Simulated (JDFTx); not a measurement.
An input for a modified build of JDFTx (Li(110), linear PCM (GLSSA13), water, 1 M KF; bohr, hartree) and the course of its log:

```
lattice \
  8.1894305172 0.0000000000 0.0000000000 \
  0.0000000000 5.7908018465 0.0000000000 \
  0.0000000000 0.0000000000 41.7629473542
coords-type Lattice
ion Li 0.0000000000 0.0000000000 -0.1386588400 0
ion Li 0.5000000000 0.5000000000 -0.0693294200 0
ion Li 0.0000000000 0.0000000000 0.0000000000 0
ion Li 0.5000000000 0.5000000000 0.0693294200 0
ion Li 0.0000000000 0.0000000000 0.1386588400 0
ion-species pseudo/li_pbe_v1.4.upf
elec-cutoff 20 100
elec-ex-corr gga-PBE
coulomb-interaction Slab 001
coulomb-truncation-embed 0 0 0
kpoint-folding 6 8 1
elec-smearing Fermi 0.01
elec-n-bands 18
electronic-scf nIterations 100 energyDiffThreshold 1e-08
fluid LinearPCM
pcm-variant GLSSA13
fluid-solvent H2O
fluid-cation K+ 1
fluid-anion F- 1
fluid-minimize nIterations 400 knormThreshold 1e-11
wavefunction read vac.wfns
elec-initial-eigenvals vac.eigenvals
dump-name f0.$VAR
dump End State Ecomponents EigStats BandEigs Forces ElecDensity IonicPositions Fillings Kpoints Dtot FluidDebug BoundCharge FluidDensity
```

```
[one cycle in 5 is shown, and the last three; fluid-solver lines are left out]
	FillingsUpdate:  mu: -0.089346339  nElectrons: 15.000000
SCF: Cycle:  0   F: -36.177652823784371   dF: -1.172e-02   |Residual|: 1.135e-02   |deigs|: 4.352e-03
	FillingsUpdate:  mu: -0.003202997  nElectrons: 15.000000
SCF: Cycle:  5   F: -35.807743846764453   dF: +3.691e-01   |Residual|: 5.421e-02   |deigs|: 2.564e-02
	FillingsUpdate:  mu: -0.064295341  nElectrons: 15.000000
SCF: Cycle: 10   F: -36.186605007277031   dF: +3.159e-03   |Residual|: 9.201e-03   |deigs|: 6.029e-03
	FillingsUpdate:  mu: +0.010010525  nElectrons: 15.000000
SCF: Cycle: 15   F: -35.755143564415590   dF: -8.622e-02   |Residual|: 5.627e-02   |deigs|: 1.910e-03
	FillingsUpdate:  mu: +0.004259508  nElectrons: 15.000000
SCF: Cycle: 20   F: -35.868589748460387   dF: +9.750e-02   |Residual|: 5.058e-02   |deigs|: 5.453e-03
	FillingsUpdate:  mu: -0.016934558  nElectrons: 15.000000
SCF: Cycle: 25   F: -36.169675482918024   dF: -2.208e-02   |Residual|: 2.231e-02   |deigs|: 8.198e-03
	FillingsUpdate:  mu: -0.029380182  nElectrons: 15.000000
SCF: Cycle: 30   F: -36.198959931188426   dF: +1.243e-03   |Residual|: 1.124e-02   |deigs|: 2.844e-03
	FillingsUpdate:  mu: -0.028821872  nElectrons: 15.000000
SCF: Cycle: 35   F: -36.196066767914232   dF: -4.379e-03   |Residual|: 1.280e-02   |deigs|: 5.217e-03
	FillingsUpdate:  mu: -0.015007593  nElectrons: 15.000000
SCF: Cycle: 40   F: -36.181884774937153   dF: -3.893e-03   |Residual|: 1.833e-02   |deigs|: 1.811e-03
	FillingsUpdate:  mu: -0.017199985  nElectrons: 15.000000
SCF: Cycle: 45   F: -36.108981935784186   dF: +7.373e-02   |Residual|: 3.439e-02   |deigs|: 6.986e-03
	FillingsUpdate:  mu: -0.016870088  nElectrons: 15.000000
SCF: Cycle: 50   F: -36.198790675353550   dF: -2.288e-02   |Residual|: 1.680e-02   |deigs|: 7.032e-03
	FillingsUpdate:  mu: -0.023317977  nElectrons: 15.000000
SCF: Cycle: 55   F: -36.206193738210587   dF: +6.886e-03   |Residual|: 1.575e-02   |deigs|: 1.213e-02
	FillingsUpdate:  mu: -0.017317551  nElectrons: 15.000000
SCF: Cycle: 60   F: -36.182171303149488   dF: +5.197e-03   |Residual|: 1.955e-02   |deigs|: 1.962e-03
	FillingsUpdate:  mu: -0.033731698  nElectrons: 15.000000
SCF: Cycle: 65   F: -36.192644643543773   dF: -3.057e-04   |Residual|: 1.240e-02   |deigs|: 6.749e-04
	FillingsUpdate:  mu: -0.015720835  nElectrons: 15.000000
SCF: Cycle: 70   F: -36.188063190377690   dF: +1.175e-02   |Residual|: 2.127e-02   |deigs|: 4.238e-03
	FillingsUpdate:  mu: -0.017884429  nElectrons: 15.000000
SCF: Cycle: 75   F: -36.192312251291369   dF: +1.118e-03   |Residual|: 1.938e-02   |deigs|: 9.513e-04
	FillingsUpdate:  mu: -0.029510597  nElectrons: 15.000000
SCF: Cycle: 80   F: -36.200385441039614   dF: -7.223e-03   |Residual|: 1.499e-02   |deigs|: 6.392e-03
	FillingsUpdate:  mu: -0.014636164  nElectrons: 15.000000
SCF: Cycle: 85   F: -36.177222433505428   dF: -3.795e-03   |Residual|: 2.359e-02   |deigs|: 1.794e-03
	FillingsUpdate:  mu: -0.024636151  nElectrons: 15.000000
SCF: Cycle: 90   F: -36.203248113789911   dF: -3.316e-02   |Residual|: 1.580e-02   |deigs|: 1.218e-02
	FillingsUpdate:  mu: -0.020630026  nElectrons: 15.000000
SCF: Cycle: 95   F: -36.190793067287750   dF: +4.832e-03   |Residual|: 2.006e-02   |deigs|: 8.296e-03
	FillingsUpdate:  mu: -0.019652871  nElectrons: 15.000000
SCF: Cycle: 97   F: -36.187154916515112   dF: +2.329e-03   |Residual|: 2.134e-02   |deigs|: 8.580e-04
	FillingsUpdate:  mu: -0.017830375  nElectrons: 15.000000
SCF: Cycle: 98   F: -36.177684814524994   dF: +9.470e-03   |Residual|: 2.605e-02   |deigs|: 2.759e-03
	FillingsUpdate:  mu: -0.019032922  nElectrons: 15.000000
SCF: Cycle: 99   F: -36.177943105477965   dF: -2.583e-04   |Residual|: 2.645e-02   |deigs|: 1.487e-03
SCF: None of the convergence criteria satisfied after 100 iterations.
IonicMinimize: Iter:   0  F: -36.177943105477965  |grad|_K:  0.000e+00
IonicMinimize: Converged (|grad|_K<1.000000e-04).
```

This run gave no converged result. The electronic loop ended without meeting its threshold, so the last energy, levels and forces aren't results.
